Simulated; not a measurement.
Data:

AgI:
```cif
data_Ag2I2
_chemical_formula_sum 'Ag2 I2'
_space_group_name_H-M_alt 'P 1'
_space_group_IT_number 1
_cell_length_a 4.65097
_cell_length_b 4.65097
_cell_length_c 7.59617
_cell_angle_alpha 90.000
_cell_angle_beta 90.000
_cell_angle_gamma 120.000
loop_
_space_group_symop_operation_xyz
  'x, y, z'
loop_
_atom_site_label
_atom_site_type_symbol
_atom_site_fract_x
_atom_site_fract_y
_atom_site_fract_z
_atom_site_occupancy
Ag1 Ag 0.33333 0.66667 0.00237 1
Ag2 Ag 0.66667 0.33333 0.50237 1
I1 I 0.33333 0.66667 0.37753 1
I2 I 0.66667 0.33333 0.87753 1
```

This is the r²SCAN-relaxed structure.

**Question.** All from r²SCAN in a plane-wave PAW code, unless another level is named. Estimate the electron effective mass.

**Answer.** 0.19, 0.21, 0.21 mₑ (principal values).

**Question.** And the gap with spin–orbit coupling?

**Answer.** 1.65 eV.

**Question.** Next, the hole effective mass with spin–orbit coupling?

**Answer.** 0.33, 0.33, 1.4 mₑ (principal values).

**Question.** And the band gap?

**Answer.** 1.86 eV (direct).

**Question.** Give the weight of the valence-edge state by species (Voronoi cells).

**Answer.** I 60 %, Ag 40 %.

Space group P6_3mc (wurtzite). The cell was relaxed with r²SCAN under the symmetry of its start; of distortions, only those at the zone centre were tested. The run is not spin-polarised. Scalar-relativistic: spin–orbit coupling is off unless named, which matters more the heavier the elements.

Potentials: the later of the program's two PAW sets.
